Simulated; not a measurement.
Problem. Net moment from PBE minus that from PBEsol (μB/atom), each on its own relaxed cell (plane waves, PAW; no spin–orbit coupling, no Hubbard U), over 22 phases of the class «intermetallics»: what sign and size do you expect?

Solution. Mean 0.05 μB/atom, median 0.03 μB/atom, mean absolute 0.05 μB/atom; eight in ten lie between 0.00 and 0.07 μB/atom, and 91 % are above zero.

Some cases that may be named, with their rank among the 22 from the lowest: FeNi3, Cu3Au type 0.01 μB/atom (rank 6); AlNi3, Cu3Au type 0.01 μB/atom (rank 8); FeCo, CsCl type 0.05 μB/atom (rank 15).

The phases are those computed here (of each formula those with measured values and the lowest at some level), not a balanced benchmark, and neither functional is the truth. Pairs that end in unlike spin orders or unlike minima (c/a over 6 % apart, 30 % for weakly bound crystals), magnets with 4f shells, solids of gases and phases set aside for tests are left out.

The moments are those of the spin orders computed, without U. 1 relaxed far from the usual cell at some level.

Spin orders computed, not proven ground states: FeNi3, Cu3Au type with PBE ferromagnetic; FeNi3, Cu3Au type with PBEsol ferromagnetic; AlNi3, Cu3Au type with PBE ferromagnetic; AlNi3, Cu3Au type with PBEsol ferromagnetic; FeCo, CsCl type with PBE ferromagnetic; FeCo, CsCl type with PBEsol ferromagnetic. All cells were relaxed under the symmetry of their starts (and spin orders); stability against distortions was not tested throughout.

Potentials: the later of the program's two PAW sets.

The program is a plane-wave DFT code.
